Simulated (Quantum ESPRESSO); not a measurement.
**Quadrupole interaction in K2Pb(SO4)2**

```xyz
13
Lattice="2.7967 1.6147 7.0838 -2.7967 1.6147 7.0838 0.0000 -3.2294 7.0838" Properties=species:S:1:pos:R:3 pbc="T T T"
K      0.0000     0.0000    16.9220
K      0.0000     0.0000     4.3294
Pb     0.0000     0.0000     0.0000
S      0.0000     0.0000    12.7309
S      0.0000     0.0000     8.5205
O      0.0000     1.4129    12.2168
O      0.0000    -1.4129     9.0345
O     -1.2236    -0.7064    12.2168
O      1.2236     0.7064     9.0345
O      1.2236    -0.7064    12.2168
O     -1.2236     0.7064     9.0345
O      0.0000     0.0000     7.0397
O      0.0000     0.0000    14.2116
```
Geometry: a computed entry of the Materials Project; it was not checked against measured cells. It is K2Pb(SO4)2 in R-3m; whether this form has been observed was not checked. Stability against distortions was not tested. Forces on the atoms reach 0.21 eV/Å at this level.

Convention: |Vzz| is the largest principal value, η_Q = (Vxx − Vyy)/Vzz, |C_Q| = |eQVzz/h|. Cores are frozen. Against all-electron runs on small test molecules, this scheme's |Vzz| missed by +10 % on K, −3 % on S, −2 to +6 % on O. Pb had no test against all-electron runs. Spin–orbit coupling is left out, a limit on Pb.

Quadrupole moments taken as inputs (sizes, barn, from the tables of PySCF and pymatgen): ³⁹K 0.0585, ³³S 0.0678, ¹⁷O 0.0256.

What do the calculations give at each independent site (field gradients by PBE PAW (JTH datasets; density from pw.x of a modified build of Quantum ESPRESSO, gradients reconstructed from it by a script), 22.5 Ha, k-mesh 5×5×5 through Γ)?


```json
[
 {"site": "K (atoms 1, 2)", "site symmetry": "3m", "Vzz (10²¹ V/m²)": "-0.23", "η_Q": "0.00", "∣C_Q∣ (MHz)": "0.32 (³⁹K)"},
 {"site": "Pb (atom 3)", "site symmetry": "-3m", "Vzz (10²¹ V/m²)": "-12.34", "η_Q": "0.00", "∣C_Q∣ (MHz)": "–"},
 {"site": "S (atoms 4, 5)", "site symmetry": "3m", "Vzz (10²¹ V/m²)": "-0.93", "η_Q": "0.00", "∣C_Q∣ (MHz)": "1.52 (³³S)"},
 {"site": "O1 (atoms 6, 7, 8, 9, 10, 11)", "site symmetry": "m", "Vzz (10²¹ V/m²)": "13.59", "η_Q": "0.10", "∣C_Q∣ (MHz)": "8.41 (¹⁷O)"},
 {"site": "O2 (atoms 12, 13)", "site symmetry": "3m", "Vzz (10²¹ V/m²)": "13.23", "η_Q": "0.00", "∣C_Q∣ (MHz)": "8.19 (¹⁷O)"}
]
```
